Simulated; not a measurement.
NaPt3O4 in space group Pm-3n (No. 223; Na on 2a, Pt on 6c, O on 8e) at seven volumes, PBEsol (plane waves, PAW), scaled uniformly. One row is withheld.

| V (Å³/atom) | P (GPa) |
|---|---|
| 10.422 | 26.17 |
| 10.766 | 15.83 |
| 11.109 | 7.21 |
| 11.453 | 0.00 |
| 11.796 | ? |
| 12.140 | -11.07 |
| 12.484 | -15.27 |

### Question
Fit the shown pressures and predict the withheld one.

### Answer
P = (3/2)B₀(x^(7/2) − x^(5/2))[1 + (3/4)(B′ − 4)(x − 1)] with x = (V₀/V)^(2/3). Least squares on the six rows gives V₀ = 11.453 Å³/atom, B₀ = 219 GPa, B′ = 4.97. At V = 11.796, x = 0.9805 and P = -6.01 GPa. The run itself gave -6.04 GPa.

The workflow started from a Materials Project entry (that database holds measured and hypothetical structures alike); the Crystallography Open Database files this formula in space group No. 223, but the cells were not matched. Whether it is the stable phase at ambient conditions was not checked. The cell was relaxed with PBEsol under the symmetry of its start; of distortions, only those at the zone centre were tested. No spin polarisation was allowed. Scalar-relativistic: spin–orbit coupling is off unless named, which matters more the heavier the elements.

Potentials: the earlier of the program's two PAW sets. The files were generated under PBE; for other functionals the program regenerates the frozen cores, and for LDA and PBEsol the local potential too.
